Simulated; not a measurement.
## Settings compared: HgSCl

Input:

```yaml
crystal:
  lattice:
    - [6.171045, 0.0, 0.0]
    - [0.0, 4.229592, 0.0]
    - [-0.200485, 0.0, 8.635154]
  atoms:
    - { symbol: Hg, position: [0.049, 0.25, 0.202] }
    - { symbol: Hg, position: [0.951, 0.75, 0.798] }
    - { symbol: Cl, position: [0.737, 0.25, 0.027] }
    - { symbol: Cl, position: [0.263, 0.75, 0.973] }
    - { symbol: S, position: [0.351, 0.25, 0.364] }
    - { symbol: S, position: [0.649, 0.75, 0.636] }
  symmetry: { tolerance: 0.0003 }
kpoints:
  mp_grid: { grid: [3, 4, 2], shift: [0, 0, 0] }
magnetization:
  spin_polarized: false
scf:
  occupations: { method: fermi_dirac, width: 0.0499 }
hamiltonian:
  pseudopotentials: { kind: paw }
  xc: pbe
basis:
  ecutwfc: 420
output:
  forces: true
  stress: true
  eigenvalues: true
```

Launch command:

```bash
dft run input.yaml --threads 1 --pin off --max-ram 2560MiB --backend cpu --events-out ev --progress --plain --runs-dir out
```

Origin of the cell: a known structure type with other elements, at an estimated volume, so it need not be a known compound.

Output of this run (shortened):

```
Pseudopotentials: kind: paw
Pseudopotential: Hg, paw, valence charge 20, recommended cutoff 420 eV (normal), Hg.paw
Pseudopotential: Cl, paw, valence charge 7, recommended cutoff 420 eV (normal), Cl.paw
Pseudopotential: S, paw, valence charge 6, recommended cutoff 420 eV (normal), S.paw
Functional definition: PBE
  exchange = pbe_x(kappa = kappa, mu = beta*pi^2/3)
  correlation = pbe_c(beta = beta)
Crystal: 6 atoms, lattice volume = 225.386 Å³
Basis set: ecut = 420 eV, 4415 PW (Γ), exchange–correlation on 90×60×120 points (8 copies of the dense FFT grid, shifted against one another)
Bands: 40, of which v1, the nominal top of the filled ones, is band 33 counted from 1 (32 counted from 0)
Symmetry: 4 space group operations
Space group: P21/m (ITA 11), of the structure as read, at distance tolerance 1.8e-3 Å
[… 7 lines left out …]
Initial density: superposition of atomic densities (neutral atoms: chi_scale 0, normalization atom), corrected by the library's trained network
Functional: x = pbe(κ = 0.804, μ = 0.219515), c = pbe(β = 0.066725)
SCF iter   1: F=—  HF=-31588.954490 eV  Δρ=1.57e-3  dr2=1.65e-2  defer=6
SCF iter   2: F=—  HF=-31588.955983 eV  Δρ=2.15e-3  dr2=1.02e-2  defer=24
SCF iter   3: F=—  HF=-31588.954473 eV  Δρ=6.95e-4  dr2=3.79e-3  defer=24
SCF iter   4: F=—  HF=-31588.953977 eV  Δρ=5.16e-4  dr2=1.18e-3  defer=24
SCF iter   5: F=—  HF=-31588.953732 eV  Δρ=2.14e-4  dr2=2.00e-4  defer=24
SCF iter   6: F=—  HF=-31588.953731 eV  Δρ=1.15e-4  dr2=7.59e-5  defer=24
SCF iter   7: F=—  HF=-31588.953627 eV  Δρ=6.04e-5  dr2=1.65e-5  defer=24
SCF iter   8: F=—  HF=-31588.953625 eV  Δρ=2.56e-5  dr2=2.76e-6  defer=24
SCF iter   9: F=—  HF=-31588.953624 eV  Δρ=6.27e-6  dr2=1.43e-7  defer=24
SCF iter  10: F=-31588.953624 eV  HF=-31588.953624 eV  Δρ=2.09e-6  dr2=1.46e-8
SCF 1 converged in 10 iterations: F = -31588.953624 eV  dr2 = 1.46e-8
SCF converged after 10 iterations
Free energy (F): -31588.953624 eV
Harris-Foulkes:  -31588.953624 eV  (|F-HF|=4.42e-9)
Internal energy: -31588.852501 eV  (E = F + TS)
E sigma→0 (E₀):  -31588.903063 eV
Entropy (-TS):   -0.101123 eV (-16.854 meV/atom)
Fermi energy:    1.538630 eV
--- Per-component energies (eV) ---
  E_band       = -1352.985389
  E_kinetic    = 1730.229319
  E_local      = -10181.118792  (includes V_loc(G=0)·N_el)
  E_nonlocal   = 259.852829
  E_hartree    = 4327.501619
  E_xc         = -841.045915
  E_vxc        = -931.976704  (∫ρ·V_xc dr)
  E_paw        = -22406.871192  (= ΣΔE_a)
  E_vpaw       = -884.978172  (= ΣTr[D̂ρ^β])
  E_aug_tail   = 0.002041  (compensation charges beyond the density's cutoff)
  E_ewald      = -4477.402410
  E_smearing   = -0.101123  (= −TS)
  Σ components = -31588.953624   (vs F -31588.953624, Δ=0.00e0)
--- Forces (eV/Å), atoms counted from 1 ---
  atom   1  Hg    -0.255613     0.000000    -0.360583
  atom   2  Hg     0.255613     0.000000     0.360583
  atom   3  Cl     0.507566     0.000000     0.527130
  atom   4  Cl    -0.507566     0.000000    -0.527130
  atom   5  S      0.004269     0.000000     0.216792
  atom   6  S     -0.004269     0.000000    -0.216792
  max |Σ_I F_I| component: 0.00e0 eV/Å
--- Stress (GPa, compression-positive) ---
       -1.763002       0.000000      -1.250268
        0.000000      -0.417415       0.000000
       -1.250268       0.000000      -1.018444
  P = ⅓ Tr σ = -1.0663 GPa (-10.663 kbar)
```

The same input was run again with these changes:

1. `scf.initial_density.chi_scale` default → 0.3; `accuracy` default → low
2. `hamiltonian.xc` pbe → revpbe; `scf.occupations.method` fermi_dirac → gaussian; `scf.occupations.width` 0.0499 → 0.3; `kpoints.mp_grid.grid` [3, 4, 2] → [2, 3, 2]
3. `scf.initial_density.chi_scale` default → 0.3; `kpoints.mp_grid.shift` [0, 0, 0] → [0.5, 0.5, 0.5]
4. `hamiltonian.hubbard` default → { sites: [{ species: Cl, l: f, u_eff: 30.0 }] }; `scf.max_iter` default → 60

```
 run            end  SCF iterations  P (GPa)  max force component (eV/Å)  moment (μB)  ΔE(σ→0) (meV/atom)
base      converged              10    -1.07                       0.527            –                   0
   1      converged              14    -1.07                       0.527            –                0.00
   2      converged               9     0.02                       0.547            –                   –
   3      converged              14    -1.10                       0.540            –               -3.90
   4  input refused               0        –                           –            –                   –
```

Energies are compared only where functional, datasets, charge and starting cell are the same.

Not properties of the system: run 2 (too coarse or loose: `scf.occupations.width` = 0.3, `kpoints.mp_grid.grid` = [2, 3, 2]).

Caveats of the base run: no spin, though holes on the anions or broken bonds may carry moments; no spin-orbit coupling, though heavy elements are present; the k mesh is coarse if the cell is a metal.

Run 2: forces of this functional can be a tenth off on datasets made under PBE; wide smearing.

The base run ran for 3.4 s of wall time on 1 CPU thread(s) of a shared host, from the program's own first density.
